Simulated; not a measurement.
A run. Input:

Input:
```yaml
crystal:
  lattice:
    - [2.7945375669, 0.0, 0.0]
    - [0.0, 2.7945375669, 0.0]
    - [0.0, 0.0, 4.0388901968]
  atoms:
    - { symbol: Ti, position: [0.5, 0.5, 0.5] }
    - { symbol: Al, position: [0.0, 0.0, 0.0] }
kpoints:
  mp_grid: { grid: [15, 15, 10] }
hamiltonian:
  xc: pbesol
  pseudopotentials: { paw: { folder: ./paw }, kind: paw }
scf:
  occupations: { method: fermi_dirac, width: 0.1 }
phonons:
  method: dfpt
  response_accuracy: low
  eigenvectors: true
  rigid_motions: translations
```

Output (shortened):

```
zone centre: on kpoints.mp_grid the ground state, and the responses unless they are solved on pairs of k-points, stand on 384 of the mesh's 2250 k-points, …
Pseudopotentials: kind: paw
Pseudopotential: Ti, paw, valence charge 12
Pseudopotential: Al, paw, valence charge 3
Functional definition: PBEsol
Crystal: 2 atoms, lattice volume = 31.541 Å³
Basis set: ecut = 420 eV, 617 PW (Γ), exchange–correlation on 40×40×54 points (8 copies of the dense FFT grid, shifted against one another)
Bands: 12, of which v1, the nominal top of the filled ones, is band 8 counted from 1 (7 counted from 0)
Symmetry: 16 space group operations
k-points: 384 of 2250 (irreducible under 8 space group operations)
PAW frozen core: Ti, regenerated for the run's functional, and the local potential with it
PAW frozen core: Al, regenerated for the run's functional, and the local potential with it
Initial density: superposition of atomic densities (chi_scale 0.1, normalization cell, long waves kept (reshape's long-wave potential 0.00 eV rms))
Initial wavefunctions: pseudopotential atomic-orbital guess
Eigensolver: davidson
Functional: x = pbesol(κ = 0.804, μ = 0.12345679012345678), c = pbesol(β = 0.046)
SCF iter   1: F=—  HF=-2999.566665 eV  |F-HF|=—  |Δ(HF+E_count)|=         —  Δρ=4.54e-2  dr2=6.28e-1  ethr=3.10e-3  ⟨swp⟩=4.9  Hψ=23216  notcnv=0
all-band conjugate gradients solve this SCF's bands
preconditioner: auto → none
SCF iter   2: F=—  HF=-2999.396114 eV  |F-HF|=—  |Δ(HF+E_count)|=   1.71e-1  Δρ=2.39e-2  dr2=2.14e-1  ethr=3.10e-3  ⟨swp⟩=2.0  Hψ=9174  notcnv=0
SCF iter   3: F=—  HF=-2999.302258 eV  |F-HF|=—  |Δ(HF+E_count)|=   9.39e-2  Δρ=3.52e-3  dr2=6.41e-3  ethr=1.43e-3  ⟨swp⟩=2.0  Hψ=7680  notcnv=0
SCF iter   4: F=—  HF=-2999.300432 eV  |F-HF|=—  |Δ(HF+E_count)|=   1.83e-3  Δρ=8.90e-4  dr2=3.29e-4  ethr=4.27e-5  ⟨swp⟩=2.2  Hψ=8454  notcnv=0
SCF iter   5: F=—  HF=-2999.300334 eV  |F-HF|=—  |Δ(HF+E_count)|=   9.86e-5  Δρ=1.68e-4  dr2=9.94e-6  ethr=2.19e-6  ⟨swp⟩=2.5  Hψ=6026  notcnv=0
SCF iter   6: F=—  HF=-2999.300333 eV  |F-HF|=—  |Δ(HF+E_count)|=   6.23e-7  Δρ=2.68e-5  dr2=1.53e-7  ethr=6.63e-8  ⟨swp⟩=2.0  Hψ=6009  notcnv=0
SCF iter   7: F=—  HF=-2999.300332 eV  |F-HF|=—  |Δ(HF+E_count)|=   1.03e-6  Δρ=2.46e-6  dr2=1.10e-9  ethr=1.02e-9  ⟨swp⟩=2.5  Hψ=7227  notcnv=0
SCF iter   8: F=-2999.300332 eV  HF=-2999.300332 eV  |F-HF|=9.09e-13  |Δ(HF+E_count)|=  1.09e-10  Δρ=1.06e-7  dr2=2.53e-12  ethr=1.00e-12  ⟨swp⟩=3.7  Hψ=18915  notcnv=0
the search or the solves at the SCF's close seem to have found levels that the self-consistency loop had missed (the run counts 4) …
SCF 1 converged in 8 iterations: F = -2999.300332 eV  dr2 = 2.53e-12
DFPT response loops at Γ: preconditioner auto → Kerker (q_TF=auto, 2.410 Å⁻¹) (partly filled bands, converged f_vac=0.000) …
SCF converged after 8 iterations
Free energy (F): -2999.300332 eV
Harris-Foulkes:  -2999.300332 eV  (|F-HF|=9.09e-13)
Internal energy: -2999.241861 eV  (E = F + TS)
E sigma→0 (E₀):  -2999.271096 eV
Entropy (-TS):   -0.058471 eV (-29.236 meV/atom)
Fermi energy:    11.214785 eV
--- Per-component energies (eV) ---
  E_band       = -159.886018
  E_kinetic    = 305.302538
  E_local      = -1124.337990  (includes V_loc(G=0)·N_el)
  E_nonlocal   = 73.054957
  E_hartree    = 469.417548
  E_xc         = -153.407747
  E_vxc        = -175.305111  (∫ρ·V_xc dr)
  E_paw        = -1474.489023  (= ΣΔE_a)
  E_vpaw       = -177.435446  (= ΣTr[D̂ρ^β])
  E_aug_tail   = -0.000079  (compensation charges beyond the density's cutoff)
  E_ewald      = -1094.940589
  E_core_change = 0.158524  (= ΣΔE_core)
  E_smearing   = -0.058471  (= −TS)
  E_closure    = 0.000000  (closes the sum)
  Σ components = -2999.300332   (vs F -2999.300332, Δ=0.00e0)
  [band-id]    e_kinetic+e_local+e_nonlocal+2·e_hartree+e_vxc+e_vpaw+e_augmentation_tail = -159.886034   (vs E_band -159.886018, Δ=-1.64e-5)
--- Band table (eV; the first three rows and the last of 384) ---
  k-point 0: bands = ["-45.0982", "-21.6047", "-21.1471", "-21.1471", "2.0502", "9.2557", "10.3188", "10.8523", "13.4457", "13.4457", "14.6132", "17.5662"]
  k-point 1: bands = ["-45.0981", "-21.6066", "-21.1471", "-21.1471", "2.1441", "8.8511", "10.3347", "11.0491", "13.4073", "13.4073", "14.6145", "17.8642"]
  k-point 2: bands = ["-45.0980", "-21.6116", "-21.1469", "-21.1469", "2.4172", "8.0015", "10.3770", "11.3611", "13.3111", "13.3111", "14.6181", "18.6354"]
  k-point 383: bands = ["-44.9673", "-21.5975", "-21.5968", "-21.4917", "8.6024", "8.7325", "8.9181", "13.3097", "13.3816", "13.8225", "14.9769", "15.2736"]
  band table: 12 of 12 bands, residual norms ≤ 1.0e-3 eV
--- Phonons (Γ-DFPT): 4 representative perturbations + reference, on 384 of 2250 k-points (Σ response iterations 11) ---
  k mesh reduced under 8 symmetry operations, with k and −k counted as one. Each operation leaves every solved displacement unchanged or reverses it
  ASR residual: 1.154e-3 → 0.000e0 eV/Å²; symmetrization residual: 5.247e-5 eV/Å²
  ASR residual per site (eV/Å²): 1.15e-3 1.87e-4
  Γ frequencies (cm⁻¹): 0.00 0.00 0.00 270.08 270.08 311.98
  non-analytic LO–TO correction: not included (Born effective charges unavailable; polar crystals: no LO–TO splitting at Γ)
```

Cost: around 25 core-seconds (rough) on shared cores.

Space group P4/mmm (L1₀ or tetragonal B2). The PBEsol relaxation kept the symmetry of its start. The run is not spin-polarised. As this level gives no gap, phonon frequencies hold no LO–TO term and depend on the k-mesh and smearing (Fermi–Dirac, 0.1 eV here). Axis ratios of metals converge slowly with the k-mesh, so a and c are less sure than the volume.

Potentials: the earlier of the program's two PAW sets. The files were generated under PBE; for other functionals the program regenerates the frozen cores, and for LDA and PBEsol the local potential too.

The program is a plane-wave DFT code.
